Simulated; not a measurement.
A starting guess for Ta₂Se:

```
CELL_PARAMETERS angstrom
      3.37500     0.00000     0.00000
      0.00000     3.37500     0.00000
      0.00000     0.00000     9.83200
ATOMIC_POSITIONS crystal
  Ta 0.50000 0.00000 0.75530
  Ta 0.00000 0.50000 0.24470
  Se 0.50000 0.00000 0.36650
  Se 0.00000 0.50000 0.63350
  Ta 0.50000 0.00000 0.07760
  Ta 0.00000 0.50000 0.92240
```

**Question.** What pressure and largest force component does r²SCAN+D4 (plane waves, PAW) find here?

**Answer.** -0.2 GPa and 0.23 eV/Å.

**Question.** Cell and atoms are relaxed under the start's symmetry. What changes?

**Answer.** The volume grows by 2.9 % and the energy changes by -4 meV/atom; space group P4/nmm. Structure at the end of this first relaxation, on a coarse k-mesh:
```
CELL_PARAMETERS angstrom
      3.37353     0.00000     0.00000
      0.00000     3.37353     0.00000
      0.00000     0.00000    10.12310
ATOMIC_POSITIONS crystal
  Ta 0.50000 0.00000 0.76438
  Ta 0.00000 0.50000 0.23562
  Se 0.50000 0.00000 0.35537
  Se 0.00000 0.50000 0.64463
  Ta 0.50000 0.00000 0.07474
  Ta 0.00000 0.50000 0.92526
```

The workflow started from an entry of the Crystallography Open Database (COD). Its standing as an ambient phase is unchecked. Symmetry was held in the r²SCAN+D4 relaxation; whether a distortion lowers the energy is not shown. The run is not spin-polarised. Scalar-relativistic: spin–orbit coupling is off unless named, which matters more the heavier the elements.

Potentials: the later of the program's two PAW sets.
